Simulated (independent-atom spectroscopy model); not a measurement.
Simulated primary fluorescence of a thick homogeneous sample (Sherman equation, xraylib cascade cross sections); no secondary enhancement or detector response. Only a fixed set of main lines is modelled (Kα, Kβ; from Sc Lℓ, Lη, Lα, Lβ1-4,6,15, Lγ1-3; from Gd Mα and Mβ, which are rough), and Siegbahn partners within 80 eV are merged at their weighted mean. Lines under 1 keV or 0.3 % are left out. Conditions: 15 keV photons, incidence 45°, take-off 45° from the surface.

Q: Every element of the compound shows at least one peak. Which elements are present, and in what ratio?

```
energy (keV)  relative intensity
       5.843                 5.4
       6.438                0.60
       6.457                 3.8
       6.571                0.90
       6.844                 1.2
       7.484                0.57
      10.532               100.0
      11.724                16.9
      11.864                0.63
```

A: EuAs₃. Assignments: 5.843 Eu Lα1,2, 6.438 Eu Lβ4, 6.457 Eu Lβ1, 6.571 Eu Lβ3, 6.844 Eu Lβ2,15, 7.484 Eu Lγ1, 10.532 As Kα1,2, 11.724 As Kβ1,3, 11.864 As Kβ2. In a thick sample the intensity ratios also depend on absorption in the matrix, so the composition follows only by matching a full calculation.
